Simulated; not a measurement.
**Question.** Name crystals whose computed values (plane-wave PAW r²SCAN) fall in these windows: B₀ by P(V) fit (GPa) 45 to 59; electron conductivity mass (mₑ) 0.19 to 0.25; HSE06 gap (eV) 2.9 to 4.0.

**Answer.** 

```
crystal            B₀ by P(V) fit (GPa)  electron conductivity mass (mₑ)  HSE06 gap (eV)
-----------------  --------------------  -------------------------------  --------------
MgSe, wurtzite                     49.5                             0.22            3.64
MgSe, zinc blende                  49.6                             0.21            3.62
```
Others may fit too.

Standing as an ambient phase not checked: MgSe, wurtzite; MgSe, zinc blende. All cells were relaxed under the symmetry of their starts (and spin orders); stability against distortions was not tested throughout. Scalar-relativistic: spin–orbit coupling is off unless named, which matters more the heavier the elements.

Potentials: the later of the program's two PAW sets.
